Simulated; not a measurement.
Sb:
```xyz
2
Lattice="2.1610 1.2477 3.6879 -2.1610 1.2477 3.6879 0.0000 -2.4953 3.6879" Properties=species:S:1:pos:R:3 pbc="T T T"
Sb     0.0000     0.0000     2.9244
Sb     0.0000     0.0000     8.1394
```

Relaxed with PBEsol. Special points in fractions of this cell's reciprocal vectors: Γ (0.000, 0.000, 0.000); T (0.500, 0.500, 0.500); H2 (0.757, 0.243, 0.500); H0 (0.500, -0.243, 0.243); L (0.500, 0.000, 0.000); S0 (0.371, -0.371, 0.000); S2 (0.629, 0.000, 0.371); F (0.500, 0.000, 0.500).

Problem. List the band energies nearest the Fermi level at these points for the unnamed program at the PBEsol level (PAW).

Solution. In eV from the Fermi level; about four levels below and three above (degenerate sets whole), none deeper than 8.9 eV; points with the same levels are listed once.

| k | below | above |
|---|---|---|
| Γ | -4.70 -1.92 -1.76 -1.76 | 2.36 2.86 2.86 |
| T | -1.21 -1.21 -0.43 | 0.01 0.01 0.97 |
| H2 | -4.98 -4.89 -0.53 | 0.65 4.70 4.74 |
| L | -1.72 -1.56 -0.27 -0.15 | 0.25 0.35 7.87 |
| S0 | -5.32 -3.15 -2.87 | 2.91 3.40 4.07 |
| F | -7.86 -5.53 -3.72 -3.67 | 1.61 5.09 5.51 |

Space group R-3m (A7 (α-As type)). The cell was relaxed with PBEsol under the symmetry of its start; of distortions, only those at the zone centre were tested. The Fermi level of a semimetal is unsure by some 0.05 eV on such meshes. Spin–orbit coupling is left out wherever it is not named.

Potentials: the earlier of the program's two PAW sets. The files were generated under PBE; for other functionals the program regenerates the frozen cores, and for LDA and PBEsol the local potential too.
